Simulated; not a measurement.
The relaxed structure here is a generated cell of Co2Si: the first start was made by placing the elements on the sites of a structure type, and the end was not matched to a known phase here, so it may be hypothetical.

A relaxed structure of Co₂Si. Space group I4₁/amd (No. 141). Level of theory: PBE (plane waves to 420 eV, PAW, scalar-relativistic).

Space group I4₁/amd, origin choice 1 (No. 141); a = 4.411 Å, b = 4.411 Å, c = 7.222 Å, α = 90.00°, β = 90.00°, γ = 90.00°

```tsv
atom	site	symmetry	x	y	z
Co	8e	2mm.	0.0000	0.0000	0.3192
Si	4a	-4m2	0.0000	0.0000	0.0000
```
(The calculation used a cell of 6 atoms; values per cell refer to that cell.)

```yaml
volume_per_atom: 11.71 Å³
density: 6.90 g/cm³
band_gap: zero (metallic)
Density of states at the Fermi level: about 0.92 states/eV/atom (0.05 eV Fermi–Dirac broadening, 15×15×15 k-mesh)
magnetic_moment: zero (the starting moments vanished)
shortest_distances: Co–Si 2.26 Å; Co–Co 2.35 Å; Si–Si 2.85 Å
k-mesh: 15×15×15
```

Band energies at high-symmetry points (eV from the Fermi level; labels of this space group; no spin-orbit coupling), from −5 eV up to 2.7 eV:

```
point                                                                                                                                                  energies
-----  --------------------------------------------------------------------------------------------------------------------------------------------------------
Γ      -4.61 -3.96 -3.96 -3.43 -3.37 -3.30 -3.30 -2.39 -2.15 -2.03 -1.36 -1.08 -1.08 -1.01 -0.84 -0.84 -0.54 -0.26 0.00 0.98 1.40 1.40 1.46 1.46 2.26 2.32 2.68
X                               -4.14 -4.14 -2.72 -2.72 -2.62 -2.62 -2.20 -2.20 -2.07 -2.07 -0.84 -0.84 -0.69 -0.69 -0.55 -0.55 -0.35 -0.35 0.23 0.23 0.76 0.76
P                     -3.73 -3.73 -3.02 -3.02 -2.47 -2.47 -2.17 -2.17 -1.61 -1.61 -1.20 -1.20 -0.80 -0.80 -0.45 -0.45 -0.26 -0.26 0.24 0.24 1.31 1.31 2.73 2.73
N                    -4.68 -4.57 -2.93 -2.89 -2.65 -2.64 -2.56 -2.53 -1.94 -1.71 -1.30 -1.04 -0.93 -0.89 -0.87 -0.67 -0.50 -0.24 -0.15 0.20 0.96 1.52 1.55 2.37
M                 -4.32 -4.32 -4.32 -4.32 -2.31 -2.31 -2.27 -2.27 -2.23 -2.23 -1.81 -1.81 -1.57 -1.57 -0.93 -0.93 -0.57 -0.57 -0.44 -0.44 -0.08 -0.08 2.17 2.17
S                              -4.53 -3.68 -3.08 -2.78 -2.78 -2.56 -2.21 -2.07 -1.92 -1.52 -1.38 -1.31 -1.27 -1.24 -1.09 -0.94 -0.59 -0.40 -0.08 0.03 0.29 1.32
S0                             -4.53 -3.68 -3.08 -2.78 -2.78 -2.56 -2.21 -2.07 -1.92 -1.52 -1.38 -1.31 -1.27 -1.24 -1.09 -0.94 -0.59 -0.40 -0.08 0.03 0.29 1.32
R                               -3.22 -3.22 -2.73 -2.73 -2.59 -2.59 -2.32 -2.32 -1.60 -1.60 -1.21 -1.21 -0.94 -0.94 -0.60 -0.60 -0.28 -0.28 0.08 0.08 1.61 1.61
```

No spin polarisation in the result: the starting moments vanished. A magnetic state may lie lower.

The run could not lose the symmetry of its start, so the end can be a saddle point.
